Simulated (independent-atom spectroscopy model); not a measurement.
Calculated for a thin film: kinematic factor at the mean atomic weight, Rutherford cross section in the laboratory frame with L'Ecuyer screening, area = atoms × cross section. Energy loss, isotope splitting and nuclear resonances are left out, resolution is ideal, and atoms about as light as the ion give no peak. Conditions: 2 MeV ⁴He ions, scattering angle 170°.

Question: Which composition gives this spectrum?

```
energy (keV)  relative intensity
        1525                22.6
        1680                46.2
        1755               100.0
```

In this model the signal per atom, relative to the largest, is 0.301 for the peak at 1525, 0.616 for the peak at 1680, 1.00 for the peak at 1755.

A. Zr₃Ni₃Sb₄
B. Zr₅NiSb₉
C. ZrNiSb
D. ZrNi₂Sb

Answer: A. Assignments: 1525 Ni, 1680 Zr, 1755 Sb. Intensity over signal per atom gives Ni 22.6/0.301 ≈ 75, Zr 46.2/0.616 ≈ 75, Sb 100.0/1.00 ≈ 100, in the ratio 3 : 3 : 4.
